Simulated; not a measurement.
WGe2P4:
```
CELL_PARAMETERS angstrom
      3.54893     0.00000     0.00000
     -1.77446     3.07346     0.00000
      0.00000     0.00000    46.00000
ATOMIC_POSITIONS crystal
  P  0.33333 0.66667 0.39532
  Ge 0.66667 0.33333 0.41909
  P  0.66667 0.33333 0.46982
  W  0.00000 0.00000 0.50000
  P  0.66667 0.33333 0.53018
  Ge 0.66667 0.33333 0.58091
  P  0.33333 0.66667 0.60468
```
Free-standing layer in the xy plane with vacuum along z and no interaction between images.

In-plane strain on the PBE-relaxed layer, atoms relaxed; PBE (plane waves, PAW). Strained cells keep their symmetry and size, so buckling under compression is not allowed; words on stability below refer to the unstrained layer.

```
strain x / y (%)  ΔE (meV/atom)  tension xx (N/m)  tension yy (N/m)  thickness (Å)
----------------  -------------  ----------------  ----------------  -------------
-4 / -4                    42.3            -11.68            -11.68           9.85
-2 / -2                    10.3             -5.47             -5.47           9.74
-1 / 0                      [?]               [?]               [?]            [?]
0 / 0                       0.0             -0.01             -0.01           9.63
1 / 0                       1.0              1.94              0.55           9.61
2 / 2                       [?]               [?]               [?]            [?]
4 / 4                      37.2              8.84              8.84           9.44
```

Q: Some entries are withheld; supply them.

A: 
- 2 / 2, ΔE (meV/atom): 9.6
- 2 / 2, tension xx (N/m): 4.77
- 2 / 2, tension yy (N/m): 4.77
- 2 / 2, thickness (Å): 9.53
- -1 / 0, ΔE (meV/atom): 1.0
- -1 / 0, tension xx (N/m): -2.07
- -1 / 0, tension yy (N/m): -0.55
- -1 / 0, thickness (Å): 9.66

Space group P-6m2 (MA2Z4 (prismatic core, outer Z over the empty site)-type). The layer was typed in or built on a layer type; whether it exists free-standing was not checked. The PBE relaxation kept the symmetry of its start; its stability against distortions is not shown here. No spin polarisation was allowed. Spin–orbit coupling is left out wherever it is not named.

Potentials: the later of the program's two PAW sets.
